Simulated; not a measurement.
The relaxed structure here is a generated cell of BN: the first start was made by placing the elements on the sites of a structure type, and the end was not matched to a known phase here, so it may be hypothetical. Known forms of BN include space group No. 186, 194, 216.

One stationary structure of BN. Space group P4₂/mmc (No. 131). All values below come from PBEsol (plane waves to 420 eV, PAW, scalar-relativistic).

```xyz
4
Lattice="2.4755 0.0000 0.0000 0.0000 2.4755 0.0000 0.0000 0.0000 4.2975" Properties=species:S:1:pos:R:3 pbc="T T T"
B      0.0000     1.2378     0.0000
B      1.2378     0.0000     2.1488
N      0.0000     0.0000     1.0744
N      0.0000     0.0000     3.2232
```

```json
{
  "volume_per_atom": "6.58 Å³",
  "density": "3.13 g/cm³",
  "band_gap": "zero (metallic)",
  "Density of states at the Fermi level": "about 0.25 states/eV/atom (0.05 eV Fermi–Dirac broadening, 19×19×11 k-mesh)",
  "shortest_distances": "B–N 1.64 Å; N–N 2.15 Å; B–B 2.48 Å",
  "k-mesh": "19×19×11"
}
```

The calculation was run without spin polarisation, so magnetic order was not tested.

The run could not lower the symmetry of its start; a shaken copy of this end point relaxes with PBEsol to Imm2 (No. 44), 1.36 eV/atom lower.
